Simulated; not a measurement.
The relaxed structure here is a generated cell of W: the first start was made by placing the elements on the sites of a structure type, and the end was not matched to a known phase here, so it may be hypothetical. Known forms of W include space group No. 229.

The end point of a relaxation of W. Space group Ia-3 (No. 206), AFLOW prototype A_cI16_206_c (as in Si). All values below come from PBE (plane waves to 420 eV, PAW, scalar-relativistic).

```cif
data_W8
_chemical_formula_sum 'W8'
_space_group_name_H-M_alt 'P 1'
_space_group_IT_number 1
_cell_length_a 6.05911
_cell_length_b 6.05911
_cell_length_c 6.05911
_cell_angle_alpha 109.471
_cell_angle_beta 109.471
_cell_angle_gamma 109.471
loop_
_space_group_symop_operation_xyz
  'x, y, z'
loop_
_atom_site_label
_atom_site_type_symbol
_atom_site_fract_x
_atom_site_fract_y
_atom_site_fract_z
_atom_site_occupancy
W1 W 0.28381 0.28381 0.28381 1
W2 W 0.50000 0.00000 0.21619 1
W3 W 0.00000 0.21619 0.50000 1
W4 W 0.21619 0.50000 0.00000 1
W5 W 0.71619 0.71619 0.71619 1
W6 W 0.50000 0.00000 0.78381 1
W7 W 0.00000 0.78381 0.50000 1
W8 W 0.78381 0.50000 0.00000 1
```

```yaml
volume_per_atom: 21.40 Å³
band_gap: no gap (metallic)
Density of states at the Fermi level: about 1.1 states/eV/atom (0.05 eV Fermi–Dirac broadening, 10×10×10 k-mesh)
shortest_distances: W–W 2.50 Å
k-mesh: 10×10×10
```

Band energies at high-symmetry points (eV from the Fermi level; labels of this space group; no spin-orbit coupling), from −5 eV up to 1.8 eV:

```json
[
 {"point": "Γ", "energies": "-3.43 -3.43 -3.28 -3.28 -3.28 -2.69 -2.69 -2.69 -2.24 -1.99 -1.99 -1.99 -1.97 -1.97 -1.51 -1.32 -1.32 -1.32 -0.93 -0.93 -0.93 -0.23 -0.23 -0.23 0.32 0.32 1.46 1.46 1.46"},
 {"point": "H", "energies": "-4.12 -4.12 -4.12 -3.56 -3.56 -3.56 -2.75 -2.75 -2.75 -2.56 -2.56 -2.56 -1.54 -1.54 -1.09 -1.09 -1.09 -1.07 -0.90 -0.90 -0.90 -0.10 -0.10 -0.10 -0.10 -0.10 -0.10 -0.10 -0.09 -0.09 1.52 1.52 1.52"},
 {"point": "N", "energies": "-3.82 -3.82 -3.18 -3.18 -2.83 -2.83 -2.75 -2.75 -1.92 -1.92 -1.70 -1.70 -1.49 -1.49 -1.49 -1.49 -0.95 -0.95 -0.59 -0.59 -0.18 -0.18 0.24 0.24 0.81 0.81 1.27 1.27 1.65 1.65"},
 {"point": "P", "energies": "-4.57 -4.57 -4.57 -4.57 -3.27 -3.27 -3.27 -3.27 -2.15 -2.15 -2.15 -2.15 -1.43 -1.43 -1.43 -1.43 -1.02 -1.02 -1.02 -1.02 -0.78 -0.78 -0.78 -0.78 0.43 0.43 0.43 0.43"}
]
```

No spin polarisation in the result.

The run could not lose the symmetry of its start: the end is stationary, and may be a saddle point rather than a minimum.
